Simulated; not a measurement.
A short materials screen. In a layered crystal C₃₃ measures how stiffly the sheets hold together, C₄₄ how easily they slide, and C₁₁/C₃₃ how unlike sound travels along and across them.

MoS2 serves as the reference. Hexagonal and trigonal crystals, c along the stacking.

Computed with a plane-wave PAW program. C₁₁, C₃₃, C₄₄: PBE with a dispersion term, elastic tensor; density: PBE, relaxed cell. The D3 dispersion term is added in values of the rows MoS2, GaS, Sb, SnS2, TiS2.

Runs started from generated or typed cells of the structure named: Sb. Spin–orbit coupling is left out unless named.

Definitions used: anisotropy = C₁₁/C₃₃; longitudinal speed in the plane = √(C₁₁/ρ); longitudinal speed along c = √(C₃₃/ρ); transverse speed along c = √(C₄₄/ρ).

```tsv
crystal	C₁₁ (GPa)	C₃₃ (GPa)	C₄₄ (GPa)	density (g/cm³)	C₁₁/C₃₃	in-plane speed (km/s)	cross-plane speed (km/s)	shear speed along c (km/s)
MoS2 (P6₃/mmc), reference	231	62.5	20.7	5.12	3.7	6.7	3.5	2.01
GaS (P6₃/mmc)	111	38.8	9.61	3.92	2.9	5.3	3.1	1.57
Sb (R-3m)	94.5	50.6	41.4	6.79	1.2	3.7	2.7	2.47
SnS2 (CdI2 type)	126	29.4	11.0	4.48	4.3	5.3	2.6	1.57
TiS2 (CdI2 type)	146	56.2	20.0	3.44	2.6	6.5	4.0	2.41
```

### Question
One entry in the column «C₁₁/C₃₃» was worked out wrongly. Which, and what should it be?

### Answer
The row of Sb shows 1.2. From its own inputs, anisotropy: 94.5/50.6 = 1.9. The other rows agree with the rules.

With the correction: Ranking by anisotropy, highest first: SnS2 (4.3 ± 0.53) ≈ MoS2 (3.7 ± 0.45), GaS (2.9 ± 0.35) ≈ TiS2 (2.6 ± 0.32), Sb (1.9 ± 0.23). The ± follows from allowances picked for this note (C₁₁ 5 %, C₃₃ 5 %, 10 % for the model), carried to first order and added in quadrature; ≈ joins neighbours closer than their two ± added in quadrature.

C₃₃ and C₄₄ depend strongly on the dispersion correction. Where several phases of a formula are at hand, those over 0.1 eV/atom above the lowest were not drawn (by r²SCAN where it compared them, else by the largest value; a layered or molecular lowest phase counts only with a dispersion term); other phases could lie lower still. Rows were sampled with a lean to familiar crystals, related or not, whatever their agreement with measurement; tables with many equal figures were not kept. Limits of the draw: C₄₄ over 0.3 GPa; no unfamiliar magnets, and cubic perovskites only if shown or known to be stable. As a rule kept out of such tables: 4f compounds, open-shell compounds run without a Hubbard term, cells found unstable in the tests at hand, cells close to a higher symmetry, and runs set to a pressure or over 12 % in volume from the crystal's fullest run.
